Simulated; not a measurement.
The computed numbers are results of PBEsol, scalar-relativistic (no spin polarisation) in a plane-wave PAW code at 600 eV, 6×6×6 k-mesh, Gaussian smearing of 0.05 eV. The datasets are the program's generated set soft_2.

A crystal of composition LiXS2, relaxed at this level of theory, gives this pattern between 10° and 80°.

Cu Kα1 powder pattern (kinematic, no thermal factors).
```json
{"2θ (°)": "14.53", "relative intensity": "99"}
{"2θ (°)": "24.57", "relative intensity": "98"}
{"2θ (°)": "26.00", "relative intensity": "44"}
{"2θ (°)": "29.29", "relative intensity": "11"}
{"2θ (°)": "31.11", "relative intensity": "100"}
{"2θ (°)": "34.49", "relative intensity": "46"}
{"2θ (°)": "42.36", "relative intensity": "43"}
{"2θ (°)": "42.36", "relative intensity": "21"}
{"2θ (°)": "44.58", "relative intensity": "8"}
{"2θ (°)": "45.01", "relative intensity": "38"}
{"2θ (°)": "46.71", "relative intensity": "32"}
{"2θ (°)": "49.58", "relative intensity": "16"}
{"2θ (°)": "50.38", "relative intensity": "9"}
{"2θ (°)": "52.33", "relative intensity": "16"}
{"2θ (°)": "53.48", "relative intensity": "22"}
{"2θ (°)": "55.73", "relative intensity": "12"}
{"2θ (°)": "56.10", "relative intensity": "7"}
{"2θ (°)": "60.76", "relative intensity": "5"}
{"2θ (°)": "61.11", "relative intensity": "7"}
{"2θ (°)": "61.45", "relative intensity": "7"}
{"2θ (°)": "63.18", "relative intensity": "18"}
{"2θ (°)": "64.87", "relative intensity": "12"}
{"2θ (°)": "67.21", "relative intensity": "13"}
{"2θ (°)": "67.87", "relative intensity": "7"}
{"2θ (°)": "70.48", "relative intensity": "19"}
{"2θ (°)": "71.78", "relative intensity": "7"}
{"2θ (°)": "72.41", "relative intensity": "11"}
{"2θ (°)": "72.74", "relative intensity": "3"}
{"2θ (°)": "76.85", "relative intensity": "15"}
{"2θ (°)": "77.17", "relative intensity": "4"}
{"2θ (°)": "77.47", "relative intensity": "8"}
{"2θ (°)": "77.47", "relative intensity": "8"}
{"2θ (°)": "77.48", "relative intensity": "3"}
{"2θ (°)": "78.42", "relative intensity": "1"}
{"2θ (°)": "79.34", "relative intensity": "8"}
```

Task: Which lattice and cell does the pattern come from?

Result: Trigonal, space group R-3m (No. 166), a = 4.264 Å, b = 4.264 Å, c = 18.278 Å, α = 90.00°, β = 90.00°, γ = 120.00°. The line positions fix the lattice at most, not the space group, and lines under 1 % of the strongest aren't listed; this is the group of the computed cell.

A compound LiXS2 has these computed properties.

| Item | Value |
| --- | --- |
| Band gap | 2.20 eV |
| Smallest direct gap | 2.71 eV |
| f electrons (orthogonalised atomic orbitals) | X 0.59 |
| Formation energy from the elements (0 K, uncorrected) | -1.79 eV/atom |
| Bulk modulus (Birch–Murnaghan) | 38 GPa |
| Pressure derivative B0′ | 4.8 |

Sites: Li on 3b, X on 3a, S on 6c.

Task: Which element is X?
A. Ac
B. Fr
C. Ra
D. Pa

Result: A. X is Ac, so the compound is LiAcS2.

The structure was built from a prototype; whether the compound forms in it isn't claimed.

Kohn–Sham gaps of semilocal functionals lie under measured ones, often by a third or more. Scalar-relativistic only: spin–orbit splittings of the heavy atoms' levels are missing.

Wall time of the runs with 4 atoms in the input, where recorded: PBEsol fixed-volume relaxation (4 runs), 16 to 19 s each; PBEsol single point, 19 s. They ran on 4 threads of Arm Neoverse N1. Launch command: `dft run input.yaml --threads 4 --pin off --max-ram 4096MiB --backend cpu --events-out ev --progress --plain --runs-dir out`. Each time covers all that its run computed. The hosts were shared, so the times are rough. The program was a development build.
